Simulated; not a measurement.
Starting cell, NbN (rock salt):

```yaml
crystal:
  lattice:
    - [0.00000, 2.19005, 2.19005]
    - [2.19005, 0.00000, 2.19005]
    - [2.19005, 2.19005, 0.00000]
  atoms:
    - { symbol: N, position: [0.00000, 0.00000, 0.00000] }
    - { symbol: Nb, position: [0.50000, 0.50000, 0.50000] }
```

In each cell atom 2 (Nb, nearest neighbour N at 2.190 Å; its periodic images, 3.1 Å or more away, move with it) moves by s·(0.577, 0.577, 0.577) (along Cartesian [111]), the rest being held.

All values below come from PBEsol (plane waves to 420 eV, PAW, scalar-relativistic). k mesh 15×15×15 (Γ-centred), Fermi-Dirac smearing 0.05 eV. E stands for the smeared free energy. With partly filled bands, energies and forces of such displacements shift with the k mesh and the smearing. NbN is run without spin polarisation. NbN was relaxed with its symmetry unable to fall. This is a high-temperature form of NbN. The zero of ΔE is the undisplaced structure. The last digit holds for this mesh only.

| s (Å) | ΔE (meV/cell) |
|---|---|
| -0.440 | 858.7 |
| -0.352 | withheld |
| -0.264 | 304.9 |
| -0.176 | 126.9 |
| -0.088 | 29.6 |
| 0.000 | 0.0 |
| 0.088 | 29.6 |
| 0.176 | 126.9 |
| 0.264 | 304.9 |
| 0.352 | withheld |
| 0.440 | 858.7 |

Question: Fit an even polynomial form (powers 2, 4, 6) to the given rows and predict ΔE at s = 0.352.

Answer: Least squares on the 9 given rows: ΔE = (3775)·s² + (11530)·s⁴ + (-41950)·s⁶, in meV/cell with s in Å; root-mean-square residual 0.17 meV/cell. At 0.352 the fit gives 565.0 meV/cell; the calculation gives 551.5 meV/cell, so the interpolation is off by 13.5 (+2.4 %). The quadratic term alone would give 467.7 meV/cell.

(A displaced cell: forces are minus the slopes of the energy, force constants its curvatures, and phonons follow from these.)
